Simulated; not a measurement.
KCl (rock salt, Fm-3m) at seven volumes, the unnamed program at the PBE level (PAW), scaled uniformly. One row is withheld.

| V (Å³/atom) | P (GPa) | gap on the k-mesh (eV) |
|---|---|---|
| 29.563 | 1.92 | 5.38 |
| 30.537 | 1.17 | 5.26 |
| 31.512 | 0.53 | 5.15 |
| 32.487 | 0.00 | 5.05 |
| 33.461 | -0.45 | 4.95 |
| 34.436 | -0.82 | 4.86 |
| 35.410 | ? | ? |

Question: Fit the shown pressures and predict the withheld one.

Answer: P = (3/2)B₀(x^(7/2) − x^(5/2))[1 + (3/4)(B′ − 4)(x − 1)] with x = (V₀/V)^(2/3). Least squares on the six rows gives V₀ = 32.486 Å³/atom, B₀ = 16.2 GPa, B′ = 4.82. At V = 35.410, x = 0.9442 and P = -1.13 GPa. The run itself gave -1.14 GPa.

Question: Do the same for the gap.

Answer: A parabola in y = ln(V/V₀) gives E_g = 5.05 + (-3.3)y + (2)y² eV; at y = 0.0862 that is 4.78 eV. The run gave 4.78 eV.

Symmetry was held in the PBE relaxation; phonons on a q-mesh show no instability.

Potentials: the later of the program's two PAW sets.
